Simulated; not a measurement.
Ge2Sb2Te5:
```xyz
9
Lattice="2.1202 1.2241 17.5255 -2.1202 1.2241 17.5255 0.0000 -2.4482 17.5255" Properties=species:S:1:pos:R:3 pbc="T T T"
Te     0.0000     0.0000     0.0000
Ge     0.0000     0.0000    36.7674
Te     0.0000     0.0000    20.9148
Sb     0.0000     0.0000     5.4145
Te     0.0000     0.0000    42.1700
Te     0.0000     0.0000    10.4066
Sb     0.0000     0.0000    47.1620
Te     0.0000     0.0000    31.6618
Ge     0.0000     0.0000    15.8091
```

Relaxed with r²SCAN+D4. Special points in fractions of this cell's reciprocal vectors: Γ (0.000, 0.000, 0.000); T (0.500, 0.500, 0.500); H2 (0.830, 0.170, 0.500); H0 (0.500, -0.170, 0.170); L (0.500, 0.000, 0.000); S0 (0.335, -0.335, 0.000); S2 (0.665, 0.000, 0.335); F (0.500, 0.000, 0.500).

Task: List the band energies nearest the valence-band maximum at these points for r²SCAN+D4 (plane waves, PAW).

Result: In eV from the valence-band maximum; about four levels below and three above (degenerate sets whole), none deeper than 8.9 eV; points with the same levels are listed once.

```json
[
 {"k": "Γ", "below": "-1.37 -1.37 -0.88 -0.68 0.00", "above": "0.47 0.47 0.70"},
 {"k": "T", "below": "-1.42 -1.42 -1.27 -0.40 -0.13", "above": "0.51 0.51 0.79"},
 {"k": "H2", "below": "-2.00 -1.23 -0.98 -0.77", "above": "1.05 1.27 1.75"},
 {"k": "L", "below": "-1.61 -1.50 -1.46 -0.91", "above": "0.82 0.85 0.97"},
 {"k": "S0", "below": "-1.99 -1.14 -1.08 -0.76", "above": "1.03 1.33 1.65"},
 {"k": "F", "below": "-1.98 -1.94 -1.56 -0.56", "above": "0.54 1.05 1.60"}
]
```

Space group R-3m. The start of the workflow was typed in or built on a structure type; neither database checked (COD, Materials Project) lists it. It is not the phase usual at ambient conditions (space group No. 164). Symmetry was held in the r²SCAN+D4 relaxation; whether a distortion lowers the energy is not shown. Spin–orbit coupling is left out wherever it is not named.

Potentials: the later of the program's two PAW sets.
